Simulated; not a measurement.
CsCl:
```
CsCl
1.0
    0.00000     3.52006     3.52006
    3.52006     0.00000     3.52006
    3.52006     3.52006     0.00000
Cs Cl
1 1
Direct
  0.00000   0.00000   0.00000
  0.50000   0.50000   0.50000
```

This is the HSE06-relaxed structure.

### Question
All from HSE06 in a plane-wave PAW code, unless another level is named. Predict the gap with spin–orbit coupling.

### Answer
6.04 eV (at the special points and the edges found without it).

### Question
What about the band gap?

### Answer
6.13 eV (smallest direct gap 6.15 eV).

### Question
Give the valence-band maximum.

### Answer
at X.

### Question
And the conduction-band minimum?

### Answer
at Γ.

Space group Fm-3m (rock salt). The first step of the workflow began from a Materials Project structure, measured or hypothetical; the Crystallography Open Database files this formula in space group No. 225, but the cells were not matched. It is not the phase usual at ambient conditions (space group No. 221). Symmetry was held in the HSE06 relaxation; its stability against distortions is not shown here. The hybrid was solved on a coarse mesh, the path and, where they were found, the r²SCAN edge points; its band edges are the extreme levels among these. Scalar-relativistic: spin–orbit coupling is off unless named, which matters more the heavier the elements.

Potentials: the earlier of the program's two PAW sets.
